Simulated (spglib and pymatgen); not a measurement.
**Zn(GaSe2)2 in I-4**

Space group I-4 (No. 82); a = 5.561 Å, b = 5.561 Å, c = 10.953 Å, α = 90.00°, β = 90.00°, γ = 90.00°

```csv
atom,site,symmetry,x,y,z
Zn,2b,-4..,0.0000,0.0000,0.5000
Ga,2d,-4..,0.5000,0.0000,0.2500
Ga,2a,-4..,0.0000,0.0000,0.0000
Se,8g,1,0.2357,0.2572,0.1322
```

### Question
Expand the sites to the full conventional cell.

### Answer
14 atoms, in fractional coordinates:

| atom | x | y | z |
|---|---|---|---|
| Zn | 0.0000 | 0.0000 | 0.5000 |
| Zn | 0.5000 | 0.5000 | 0.0000 |
| Ga | 0.0000 | 0.5000 | 0.7500 |
| Ga | 0.5000 | 0.0000 | 0.2500 |
| Ga | 0.0000 | 0.0000 | 0.0000 |
| Ga | 0.5000 | 0.5000 | 0.5000 |
| Se | 0.2357 | 0.2572 | 0.1322 |
| Se | 0.2428 | 0.7357 | 0.3678 |
| Se | 0.2572 | 0.7643 | 0.8678 |
| Se | 0.2643 | 0.2428 | 0.6322 |
| Se | 0.7357 | 0.7572 | 0.6322 |
| Se | 0.7428 | 0.2357 | 0.8678 |
| Se | 0.7572 | 0.2643 | 0.3678 |
| Se | 0.7643 | 0.7428 | 0.1322 |

The structure is the DFT-relaxed one (GGA, GGA+U or r2SCAN) of Materials Project entry mp-15776. By spglib and pymatgen, symprec 0.01 Å.
